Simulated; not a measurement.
Data:

TaAg:
```yaml
crystal:
  lattice:
    - [4.70894, 0.00000, 0.00000]
    - [0.00000, 2.75069, 0.00000]
    - [0.00000, 0.00000, 5.22005]
  atoms:
    - { symbol: Ag, position: [0.25000, 0.00000, 0.85260] }
    - { symbol: Ag, position: [0.75000, 0.00000, 0.14740] }
    - { symbol: Ta, position: [0.25000, 0.50000, 0.34856] }
    - { symbol: Ta, position: [0.75000, 0.50000, 0.65144] }
```

This is the PBEsol-relaxed structure.

Problem. All from PBEsol (plane waves, PAW), unless another level is named. Predict the highest zone-centre frequency.

Solution. 5.40 THz.

Problem. Next, the bulk modulus (Birch–Murnaghan fit)?

Solution. 175 GPa.

Space group Pmma. The start of the workflow was typed in or built on a structure type; neither database checked (COD, Materials Project) lists it. Whether it is the stable phase at ambient conditions was not checked. Symmetry was held in the PBEsol relaxation; phonons show weakly imaginary modes. The run is not spin-polarised. Its formation energy is positive at this level, so the cell may be metastable or incomplete. As this level gives no gap, phonon frequencies hold no LO–TO term and depend on the k-mesh and smearing (Fermi–Dirac, 0.1 eV here). Spin–orbit coupling is left out wherever it is not named.

Potentials: the earlier of the program's two PAW sets. The files were generated under PBE; for other functionals the program regenerates the frozen cores, and for LDA and PBEsol the local potential too.
